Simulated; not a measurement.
ZrO₂:
```
CELL_PARAMETERS angstrom
      5.25661     0.00000     0.00000
      0.00000     5.05004     0.00000
      0.00000     0.00000     5.07030
ATOMIC_POSITIONS crystal
  Zr 0.96865 0.73278 0.75268
  Zr 0.03135 0.26722 0.25268
  Zr 0.46865 0.26722 0.75268
  Zr 0.53135 0.73278 0.25268
  O  0.63284 0.92996 0.89133
  O  0.36716 0.07004 0.39133
  O  0.13284 0.07004 0.89133
  O  0.86716 0.92996 0.39133
  O  0.76795 0.46181 0.99999
  O  0.23205 0.53819 0.49999
  O  0.26795 0.53819 0.99999
  O  0.73205 0.46181 0.49999
```

Relaxed with PBEsol. Special points in fractions of this cell's reciprocal vectors: Γ (0.000, 0.000, 0.000); X (0.500, 0.000, 0.000); S (0.500, 0.500, 0.000); Y (0.000, 0.500, 0.000); Z (0.000, 0.000, 0.500); U (0.500, 0.000, 0.500); R (0.500, 0.500, 0.500); T (0.000, 0.500, 0.500).

Question: List the band energies nearest the valence-band maximum at these points for the unnamed program at the PBEsol level (PAW).

Answer: In eV from the valence-band maximum; about four levels below and three above (degenerate sets whole), none deeper than 8.9 eV; points with the same levels are listed once.

| k | below | above |
|---|---|---|
| Γ | -0.78 -0.25 -0.11 0.00 | 4.39 4.43 4.63 |
| X | -0.68 -0.68 -0.42 -0.42 | 4.57 4.57 4.92 4.92 |
| S | -0.69 -0.69 -0.47 -0.47 | 4.19 4.19 4.47 4.47 |
| Y | -0.74 -0.39 -0.19 -0.11 | 3.87 4.28 4.40 |
| Z | -0.35 -0.35 -0.27 -0.27 | 4.03 4.03 4.57 4.57 |
| U | -0.70 -0.70 -0.70 -0.70 | 4.52 4.52 4.52 4.52 |
| R | -0.83 -0.83 -0.83 -0.83 | 4.08 4.08 4.08 4.08 |
| T | -0.95 -0.95 -0.38 -0.38 | 3.97 3.97 4.26 4.26 |

Space group Pca2_1. The cell was relaxed with PBEsol under the symmetry of its start. The run is not spin-polarised. Spin–orbit coupling is left out wherever it is not named.

Potentials: the later of the program's two PAW sets.
